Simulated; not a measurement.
Ca$_{3}$PN (anti-perovskite, Pm-3m), DFT-r²SCAN with PAW potentials, all energies at zero smearing, with the estimated change up to a 700 eV cutoff added, with one set of potentials and settings (totals compare only within such a set). Cell of 5 atoms (3 Ca, 1 P, 1 N): -6615.101 eV.

```csv
element,reference phase,E (eV/atom)
Ca,"Fm-3m, 1 atoms in the cell",-1821.6752
P,"Cmce, 4 atoms in the cell",-759.1646
N,"Pa-3, 8 atoms in the cell",-384.8315
```

Formation energy per atom, worked out: (-6615.101 − 3×(-1821.6752) − 1×(-759.1646) − 1×(-384.8315))/5 = -1.216 eV/atom (-117 kJ per mol of atoms), at 0 K, without zero-point energy or fitted corrections.

The first step of the workflow began from a Materials Project structure, measured or hypothetical; the Crystallography Open Database files this formula in space group No. 221, but the cells were not matched. Its standing as an ambient phase is unchecked. Symmetry was held in the r²SCAN relaxation; its stability against distortions is not shown here. The references are the lowest solids computed at this level, not always the standard phases (solids in place of the gases).

Potentials: the later of the program's two PAW sets.
